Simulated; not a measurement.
HfO2 (fluorite, Fm-3m) at seven volumes, plane-wave PAW LDA, scaled uniformly. One row is withheld.

```tsv
V (Å³/atom)	P (GPa)	gap on the k-mesh (eV)
9.485	32.44	3.87
9.798	19.89	3.80
10.110	9.16	3.73
10.423	0.00	3.66
10.736	-7.84	3.60
11.049	?	?
11.361	-20.28	3.46
```

Task: Fit the shown pressures and predict the withheld one.

Result: P = (3/2)B₀(x^(7/2) − x^(5/2))[1 + (3/4)(B′ − 4)(x − 1)] with x = (V₀/V)^(2/3). Least squares on the six rows gives V₀ = 10.423 Å³/atom, B₀ = 282 GPa, B′ = 4.21. At V = 11.049, x = 0.9619 and P = -14.55 GPa. The run itself gave -14.55 GPa.

Task: Do the same for the gap.

Result: A parabola in y = ln(V/V₀) gives E_g = 3.66 + (-2.3)y + (-1)y² eV; at y = 0.0583 that is 3.53 eV. The run gave 3.53 eV.

This is a known high-temperature phase of the composition, computed here at zero temperature. Symmetry was held in the LDA relaxation. At this level the phase is dynamically unstable (imaginary phonons). The run is not spin-polarised. Spin–orbit coupling is left out wherever it is not named.

Potentials: the later of the program's two PAW sets.
